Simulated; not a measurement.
**Question.** AlBPd₃ (cubic perovskite, Pm-3m) is relaxed with plane-wave PAW PBE. What lattice parameters of the conventional cell result?

**Answer.** a = 4.148 Å.

**Question.** Is it a metal or does it have a gap at this level?

**Answer.** No gap at this level.

The start of the workflow was typed in or built on a structure type; neither database checked (COD, Materials Project) lists it. Whether it is the stable phase at ambient conditions was not checked. The cell was relaxed with PBE under the symmetry of its start; whether a distortion lowers the energy is not shown. The run is not spin-polarised. Scalar-relativistic: spin–orbit coupling is off unless named, which matters more the heavier the elements.

Potentials: the earlier of the program's two PAW sets.
